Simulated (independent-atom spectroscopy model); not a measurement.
## LaSiNi: microprobe k-ratios

Material: LaSiNi, density 6.126 g/cm³ (from a DFT-relaxed cell). k-ratios are calculated against notional pure-element standards by Monte Carlo with 8000 tracks; absorption is included, secondary fluorescence is not, and H to Be give no line.

Input settings:

```yaml
task: "epma"
elements: ["La", "Si", "Ni"]
counts: [1, 1, 1]
density: 6.126   # g/cm^3
beam_energy: 15.0   # keV
take_off_angle: 52.5   # deg
```

Beam 15 keV at normal incidence, take-off angle 52.5°.

```
 line  mass share (%)  k-ratio  k / mass fraction  escaping fraction  mean depth (nm)
La Lα            61.6    0.552               0.90               0.95              240
Si Kα            12.4   0.0928               0.75               0.57              290
Ni Kα            26.0    0.283               1.09               0.96              190
```

Run: 0.86 s of CPU time on 1 thread of Intel(R) Xeon(R) Processor @ 2.60GHz (shared host), peak memory 0.87 GiB. The time includes the standards where they had not yet been cached.
